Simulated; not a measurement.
The end point of a relaxation of TaN. All values below come from PBE (plane waves to 420 eV, PAW, scalar-relativistic).

```xyz
2
Lattice="0.0000 2.2081 2.2081 2.2081 0.0000 2.2081 2.2081 2.2081 0.0000" Properties=species:S:1:pos:R:3 pbc="T T T"
N      0.0000     0.0000     0.0000
Ta     2.2081     2.2081     2.2081
```

Problem. Find the space group and the Wyckoff positions (tolerance 0.01 Å).

Solution. Space group Fm-3m (No. 225); a = 4.416 Å, b = 4.416 Å, c = 4.416 Å, α = 90.00°, β = 90.00°, γ = 90.00°

```json
[
 {"atom": "N", "site": "4a", "symmetry": "m-3m", "x": "0.0000", "y": "0.0000", "z": "0.0000"},
 {"atom": "Ta", "site": "4b", "symmetry": "m-3m", "x": "0.5000", "y": "0.5000", "z": "0.5000"}
]
```

This is the rock salt type.

Problem. Give the shortest distances between elements (the closest pairs, up to four, under 3.6 Å).

Solution. N–Ta 2.21 Å; N–N 3.12 Å; Ta–Ta 3.12 Å.

The volume per atom comes out as 10.77 Å³. The density comes out as 15.03 g/cm³ and the band gap comes out as no gap (metallic). The density of states at the Fermi level comes out as about 0.46 states/eV/atom (0.05 eV Fermi–Dirac broadening, 18×18×18 k-mesh).

The run was done without spin polarisation, so it does not test for magnetism.

The run could not lose the symmetry of its start.

All atoms sit on sites fixed by symmetry, so only the cell could relax.
